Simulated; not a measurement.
ScSi:
```xyz
4
Lattice="1.9981 -4.9488 0.0000 1.9981 4.9488 0.0000 0.0000 0.0000 3.6618" Properties=species:S:1:pos:R:3 pbc="T T T"
Sc     1.9981     3.5716     2.7464
Sc     1.9981    -3.5716     0.9155
Si     1.9981     0.7995     2.7464
Si     1.9981    -0.7995     0.9155
```

Relaxed with r²SCAN.

Decompose the optical modes at the zone centre into irreducible representations, and say which are infrared and Raman allowed.

Point group mmm: Γ_opt = 2Ag + 2B1g + B1u + B2u + 2B3g + B3u. Infrared: B1u, B2u, B3u. Raman: Ag, B1g, B3g.

Assign frequencies (DFPT, r²SCAN (plane waves, PAW)).

B1g 193, B3g 215, Ag 222, B2u 284, B1u 305, B1g 326, B3u 347, Ag 385, B3g 393 cm⁻¹.

Subscripts of B labels follow the axes of the standard setting.

Space group Cmcm. The first step of the workflow began from a Materials Project structure, measured or hypothetical; the Crystallography Open Database copy checked does not list it. Whether it is the stable phase at ambient conditions was not checked. Symmetry was held in the r²SCAN relaxation; its stability against distortions is not shown here. The run is not spin-polarised. As this level gives no gap, phonon frequencies hold no LO–TO term and depend on the k-mesh and smearing (Fermi–Dirac, 0.1 eV here).

Potentials: the earlier of the program's two PAW sets.
